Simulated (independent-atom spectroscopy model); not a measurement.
## X-ray reflectivity of Pt / CdTe / Hf / SiC / SiO₂

Calculated: specular X-ray reflectivity by Parratt recursion with Névot-Croce roughness and Henke factors; no beam divergence or background; θ is the grazing angle of incidence, not 2θ. Photon energy 8047.8 eV; layers from the top.

```csv
layer,density (g/cm³),thickness (nm),roughness of its top (nm)
Pt,20.76,1.89,0.32
CdTe,5.26,11.4,0.63
Hf,12.98,11.4,0.45
SiC,2.94,13.1,0.29
SiO₂,2.2,substrate,0.43
```

```
θ (°)  log₁₀ R
 0.08    -0.02
 0.11    -0.02
 0.14    -0.03
 0.17    -0.04
  0.2    -0.05
 0.23    -0.06
 0.26    -0.08
 0.29    -0.11
 0.32    -0.17
 0.35    -0.35
 0.38    -1.53
 0.41    -0.40
 0.44    -0.26
 0.47    -0.34
  0.5    -0.67
 0.53    -1.35
 0.56    -1.12
 0.59    -1.03
 0.62    -1.20
 0.65    -1.29
 0.68    -1.06
 0.71    -0.93
 0.74    -1.00
 0.77    -1.24
  0.8    -1.59
 0.83    -1.69
 0.86    -1.58
 0.89    -1.56
 0.92    -1.66
 0.95    -1.84
 0.98    -1.84
 1.01    -1.66
 1.04    -1.57
 1.07    -1.64
  1.1    -1.86
 1.13    -2.19
 1.16    -2.32
 1.19    -2.22
 1.22    -2.15
 1.25    -2.20
 1.28    -2.37
 1.31    -2.52
 1.34    -2.40
 1.37    -2.24
  1.4    -2.22
 1.43    -2.38
 1.46    -2.70
 1.49    -3.06
 1.52    -3.03
 1.55    -2.85
 1.58    -2.78
 1.61    -2.89
 1.64    -3.13
 1.67    -3.24
  1.7    -3.03
 1.73    -2.89
 1.76    -2.93
 1.79    -3.18
 1.82    -3.66
 1.85    -4.07
```

The reflectivity stays below one half from 0.47° on. Away from its ends the grid shows 9 minima deeper than 0.02 in log₁₀ R, and log₁₀ R is -4.1 at 1.85°. Above the critical angle this step would barely resolve the fastest fringes.
